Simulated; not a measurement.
A starting guess for SiMo2C:

```xyz
8
Lattice="3.0476 0.0000 0.0000 -1.5238 2.6393 0.0000 0.0000 0.0000 13.1489" Properties=species:S:1:pos:R:3 pbc="T T T"
Si     1.5238     0.8798     3.2872
Si     0.0000     1.7595     9.8617
Mo     1.5238     0.8798    11.9740
Mo     0.0000     1.7595     1.1749
Mo     0.0000     1.7595     5.3996
Mo     1.5238     0.8798     7.7493
C      0.0000     0.0000     0.0000
C      0.0000     0.0000     6.5744
```

What pressure and largest force component does PBE in a plane-wave PAW code find here?

-3.6 GPa and 0.75 eV/Å.

Cell and atoms are relaxed under the start's symmetry. What changes?

The volume shrinks by 2.3 % and the energy changes by -37 meV/atom; space group P6_3/mmc. Structure at the end of this first relaxation, on a coarse k-mesh:
```xyz
8
Lattice="3.0974 0.0000 0.0000 -1.5487 2.6825 0.0000 0.0000 0.0000 12.4355" Properties=species:S:1:pos:R:3 pbc="T T T"
Si     1.5487     0.8942     3.1089
Si     0.0000     1.7883     9.3266
Mo     1.5487     0.8942    11.2803
Mo     0.0000     1.7883     1.1551
Mo     0.0000     1.7883     5.0626
Mo     1.5487     0.8942     7.3729
C      0.0000     0.0000     0.0000
C      0.0000     0.0000     6.2177
```

The start of the workflow was typed in or built on a structure type; neither database checked (COD, Materials Project) lists it. Whether it is the stable phase at ambient conditions was not checked. Symmetry was held in the PBE relaxation; whether a distortion lowers the energy is not shown. No spin polarisation was allowed.

Potentials: the earlier of the program's two PAW sets.
